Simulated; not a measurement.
Cu₃Sb:
```xyz
4
Lattice="4.4469 0.0000 0.0000 -2.2234 3.8511 0.0000 0.0000 0.0000 4.8565" Properties=species:S:1:pos:R:3 pbc="T T T"
Sb     0.0000     0.0000     0.0000
Cu     0.0000     0.0000     2.4282
Cu     0.0000     2.5674     0.0000
Cu     2.2234     1.2837     0.0000
```

Relaxed with PBEsol.

Decompose the optical modes at the zone centre into irreducible representations, and say which are infrared and Raman allowed.

Point group 6/mmm: Γ_opt = 2A2u + B1g + 2E1u + E2g. Infrared: A2u, E1u. Raman: E2g.

Assign frequencies (DFPT, PBEsol (plane waves, PAW)).

A2u 87i, E1u 84i, B1g 19, E2g 194, E1u 206, A2u 292 cm⁻¹.

Subscripts of B labels follow the axes of the standard setting.

Space group P6/mmm. The start of the workflow was typed in or built on a structure type; neither database checked (COD, Materials Project) lists it. Whether it is the stable phase at ambient conditions was not checked. Symmetry was held in the PBEsol relaxation. At this level the phase is dynamically unstable (imaginary phonons). No spin polarisation was allowed. Its formation energy is positive at this level, so the cell may be metastable or incomplete. As this level gives no gap, phonon frequencies hold no LO–TO term and depend on the k-mesh and smearing (Fermi–Dirac, 0.1 eV here). Spin–orbit coupling is left out wherever it is not named.

Potentials: the earlier of the program's two PAW sets. The files were generated under PBE; for other functionals the program regenerates the frozen cores, and for LDA and PBEsol the local potential too.
